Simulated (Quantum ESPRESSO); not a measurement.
## Quadrupole interaction in K₃YV₂O₈

```yaml
crystal:
  lattice:
    - [6.02136, 0.00000, 0.00000]
    - [-3.01068, 5.21465, 0.00000]
    - [0.00000, 0.00000, 7.81691]
  atoms:
    - { symbol: K, position: [0.33333, 0.66667, 0.70672] }
    - { symbol: K, position: [0.66667, 0.33333, 0.29328] }
    - { symbol: K, position: [0.00000, 0.00000, 0.00000] }
    - { symbol: Y, position: [0.00000, 0.00000, 0.50000] }
    - { symbol: V, position: [0.33333, 0.66667, 0.25148] }
    - { symbol: V, position: [0.66667, 0.33333, 0.74852] }
    - { symbol: O, position: [0.33333, 0.66667, 0.03630] }
    - { symbol: O, position: [0.66667, 0.33333, 0.96370] }
    - { symbol: O, position: [0.17411, 0.82589, 0.32811] }
    - { symbol: O, position: [0.82589, 0.17411, 0.67189] }
    - { symbol: O, position: [0.17411, 0.34822, 0.32811] }
    - { symbol: O, position: [0.82589, 0.65178, 0.67189] }
    - { symbol: O, position: [0.65178, 0.82589, 0.32811] }
    - { symbol: O, position: [0.34822, 0.17411, 0.67189] }
```
Geometry: a computed entry of the Materials Project; it was not checked against measured cells. It is K3YV2O8 in P-3m1; whether this form has been observed was not checked. Stability against distortions was not tested. Forces on the atoms reach 0.67 eV/Å at this level. The run has no spin polarisation.

Principal values are ordered |Vxx| ≤ |Vyy| ≤ |Vzz|, η = (Vxx − Vyy)/Vzz, and C_Q = eQVzz/h is given by its size. Cores are frozen. Against all-electron runs on small test molecules, this scheme's |Vzz| missed by +10 % on K, −2 to +6 % on O. Y, V had no test against all-electron runs.

Quadrupole moments taken as inputs (sizes, barn, from the tables of PySCF and pymatgen): ³⁹K 0.0585, ⁵¹V 0.052, ¹⁷O 0.0256.

Problem. What do the calculations give at each independent site (field gradients by a PBE PAW density (pw.x of a modified build of Quantum ESPRESSO, JTH datasets) with the all-electron reconstruction of Petrilli and co-workers, 22.5 Ha, k-mesh 5×5×3 through Γ)?

Solution. 
```csv
site,site symmetry,Vzz (10²¹ V/m²),η_Q,∣C_Q∣ (MHz)
"K1 (atoms 1, 2)",3m,-0.63,0.00,0.89 (³⁹K)
K2 (atom 3),-3m,-1.06,0.00,1.49 (³⁹K)
Y (atom 4),-3m,-1.70,0.00,–
"V (atoms 5, 6)",3m,-2.22,0.00,2.79 (⁵¹V)
"O1 (atoms 7, 8)",3m,0.33,0.00,0.21 (¹⁷O)
"O2 (atoms 9, 10, 11, 12, 13, 14)",m,-1.91,0.87,1.18 (¹⁷O)
```
